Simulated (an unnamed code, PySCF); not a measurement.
**What different calculations give for HFSe (SMILES F[SeH])**

**Molecular properties.** Dipole moment: 1.84 D (B3LYP/def2-TZVPD, PySCF) [1]. Dipole moment: 1.72 D (r2SCAN/def2-TZVPD, PySCF) [1]. Highest occupied level: -7.03 eV (B3LYP/def2-TZVPD, PySCF) [1]. Highest occupied level: -6.24 eV (r2SCAN/def2-TZVPD, PySCF) [1]. Mean static polarisability: 30.8 bohr³ (B3LYP/def2-TZVPD, PySCF) [1]. Mean static polarisability: 30.5 bohr³ (r2SCAN/def2-TZVPD, PySCF) [1]. Orbital gap: 4.38 eV (B3LYP/def2-TZVPD, PySCF) [1]. Orbital gap: 3.06 eV (r2SCAN/def2-TZVPD, PySCF) [1]. Atomisation energy: 160.7 kcal/mol (CCSD(T)/CBS(cc-pVQZ,cc-pV5Z) + [CCSDT(Q) - CCSD(T)]/cc-pVQZ + [CCSDTQ - CCSDT(Q)]/cc-pVDZ, the unnamed code) [2].

[1] gas phase, geometry B3LYP-D3(BJ)/def2-TZVP. [2] electronic, to ground-state atoms. No spin-orbit coupling.

Read each number with its level of theory.
